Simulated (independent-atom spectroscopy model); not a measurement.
**X-ray reflectivity of Pt / GaN / Zr / BN / GaAs**

Simulated: specular X-ray reflectivity by Parratt recursion with Névot-Croce roughness and Henke factors; no beam divergence or background; θ is the grazing angle of incidence, not 2θ. Photon energy 8047.8 eV; layers from the top.

```csv
layer,density (g/cm³),thickness (nm),roughness of its top (nm)
Pt,18.46,5.17,0.37
GaN,5.41,13,0.5
Zr,6.28,24.4,0.66
BN,1.82,4.58,0.65
GaAs,5.32,substrate,0.96
```

```
θ (°)  log₁₀ R
 0.07    -0.01
 0.09    -0.02
 0.11    -0.02
 0.13    -0.02
 0.15    -0.03
 0.17    -0.03
 0.19    -0.03
 0.21    -0.04
 0.23    -0.04
 0.25    -0.05
 0.27    -0.05
 0.29    -0.06
 0.31    -0.07
 0.33    -0.09
 0.35    -0.19
 0.37    -0.14
 0.39    -0.20
 0.41    -0.20
 0.43    -0.20
 0.45    -0.28
 0.47    -0.36
 0.49    -0.31
 0.51    -0.35
 0.53    -0.48
 0.55    -0.53
 0.57    -0.48
 0.59    -0.52
 0.61    -0.65
 0.63    -0.76
 0.65    -0.74
 0.67    -0.77
 0.69    -0.90
 0.71    -1.08
 0.73    -1.15
 0.75    -1.14
 0.77    -1.22
 0.79    -1.40
 0.81    -1.56
 0.83    -1.61
 0.85    -1.65
 0.87    -1.79
 0.89    -2.03
 0.91    -2.27
 0.93    -2.40
 0.95    -2.49
 0.97    -2.66
 0.99    -2.96
 1.01    -3.10
 1.03    -2.89
 1.05    -2.76
```

The reflectivity stays below one half from 0.47° on. Away from its ends the grid shows 4 minima deeper than 0.02 in log₁₀ R, and log₁₀ R is -2.8 at 1.05°.
